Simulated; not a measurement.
Mo₂Cl₂N:
```
CELL_PARAMETERS angstrom
      3.12221     0.00000     0.00000
     -1.56111     2.70392     0.00000
      0.00000     0.00000    38.00000
ATOMIC_POSITIONS crystal
  Cl 0.00000 0.00000 0.42170
  Mo 0.66667 0.33333 0.47043
  N  0.00000 0.00000 0.50000
  Mo 0.33333 0.66667 0.52957
  Cl 0.00000 0.00000 0.57830
```
Free-standing layer in the xy plane with vacuum along z and no interaction between images.

Relaxed with r²SCAN+D4.

**Question.** Tabulate the total density of states from DFT-r²SCAN+D4 with PAW potentials.

**Answer.** States/eV per cell of 5 atoms, means over 0.25 eV bins, energy of the bin centre from the Fermi level.

| E (eV) | total |
|---|---|
| -7.90 | 3.32 |
| -7.65 | 2.92 |
| -7.40 | 6.18 |
| -7.15 | 5.85 |
| -6.90 | 3.00 |
| -6.65 | 2.26 |
| -6.40 | 3.16 |
| -6.15 | 4.68 |
| -5.90 | 4.26 |
| -5.65 | 2.10 |
| -5.40 | 2.49 |
| -5.15 | 5.43 |
| -4.90 | 4.45 |
| -4.65 | 2.32 |
| -4.40 | 3.22 |
| -4.15 | 3.96 |
| -3.90 | 4.30 |
| -3.65 | 3.75 |
| -3.40 | 1.73 |
| -3.15 | 0.77 |
| -2.90 | 0.52 |
| -2.65 | 0.34 |
| -2.40 | 0.20 |
| -2.15 | 0.54 |
| -1.90 | 1.07 |
| -1.65 | 1.73 |
| -1.40 | 2.18 |
| -1.15 | 3.40 |
| -0.90 | 2.92 |
| -0.65 | 3.26 |
| -0.40 | 2.67 |
| -0.15 | 2.42 |
| 0.10 | 2.54 |
| 0.35 | 3.32 |
| 0.60 | 2.82 |
| 0.85 | 3.54 |
| 1.10 | 5.44 |
| 1.35 | 3.71 |
| 1.60 | 6.32 |
| 1.85 | 3.95 |
| 2.10 | 4.39 |
| 2.35 | 3.88 |
| 2.60 | 3.05 |
| 2.85 | 1.22 |
| 3.10 | 1.24 |
| 3.35 | 2.33 |
| 3.60 | 3.35 |
| 3.85 | 2.38 |
| 4.10 | 0.23 |
| 4.35 | 0.26 |
| 4.60 | 0.62 |

Space group P-3m1 (M2XT2 MXene (hcp sites)-type). The layer was typed in or built on a layer type; whether it exists free-standing was not checked. The cell was relaxed with r²SCAN+D4 under the symmetry of its start; its stability against distortions is not shown here. The workflow began spin-polarised and lost its moments. Scalar-relativistic: spin–orbit coupling is off unless named, which matters more the heavier the elements.

Potentials: the later of the program's two PAW sets.
